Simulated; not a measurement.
BiOF in space group P4/nmm (No. 129; Bi on 2c, F on 2c, O on 2a), PBE in a plane-wave PAW code. The conduction-band minimum lies at Z, with 1 equivalent valley. Second derivatives d²E/dk² of the lowest band at one valley (eV·Å²), along Cartesian directions:

```
direction  d²E/dk²
---------  -------
[100]        18.44
[010]        18.44
[001]        6.943
[110]        18.44
[101]        12.69
[011]        12.69
```

Problem. Find the principal effective masses, the density-of-states mass and the conductivity mass.

Solution. Off-diagonal terms follow from H_xy = H[110] − (H_xx + H_yy)/2, and m*/mₑ = 7.620 eV·Å² over each eigenvalue: 0.41, 0.41, 1.1. One valley's DOS mass (m₁m₂m₃)^(1/3) = 0.57, conductivity mass 3/(Σ 1/mᵢ) = 0.52 mₑ.

Problem. What effective density of states Nc follows at 300 K for parabolic valleys?

Solution. Nc = 2.509e19 × 1 × (0.57)^(3/2) ≈ 1.1e19 cm⁻³.

The workflow started from an entry of the Crystallography Open Database (COD). Its standing as an ambient phase is unchecked. The PBE relaxation kept the symmetry of its start; its stability against distortions is not shown here. A crystal of weakly bound units computed without a dispersion correction: the cell and the soft elastic constants depend strongly on that. Scalar-relativistic: spin–orbit coupling is off unless named, which matters more the heavier the elements.

Potentials: the later of the program's two PAW sets.

Edges and masses are those of Kohn–Sham bands, whose gap is no quasiparticle gap.
